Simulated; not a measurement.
Be₂C (fluorite or antifluorite type), relaxed with PBEsol (plane waves, PAW): a = 4.3107 Å, b = 4.3107 Å, c = 4.3107 Å, α = 90.00°, β = 90.00°, γ = 90.00°.

```
Quantity                         Result
-------------------------------  ------
gap (eV)                           1.08
ΔH_f (eV/atom)                    -0.26
B₀ by P(V) fit (GPa)                206
K_Hill (GPa)                        206
G_Hill (GPa)                        237
ε∞                                 6.98
electron conductivity mass (mₑ)    0.30
Θ_D (K)                            1680
```

Q: The same phase is relaxed and computed with r²SCAN in the same code. What are the cell and these values now?

A: a = b = c = 4.3209 Å, α = β = γ = 90.00°.

* **gap (eV)**: 1.53
* **ΔH_f (eV/atom)**: -0.29
* **B₀ by P(V) fit (GPa)**: 207
* **K_Hill (GPa)**: 207
* **G_Hill (GPa)**: 243
* **ε∞**: 6.57
* **electron conductivity mass (mₑ)**: 0.29
* **Θ_D (K)**: 1710

All cells were relaxed under the symmetry of their starts (and spin orders); stability against distortions was not tested throughout.

Potentials: the later of the program's two PAW sets.

The program is a plane-wave DFT code.

Formation energies count from the lowest solids of the elements computed at the same level, not from gases.
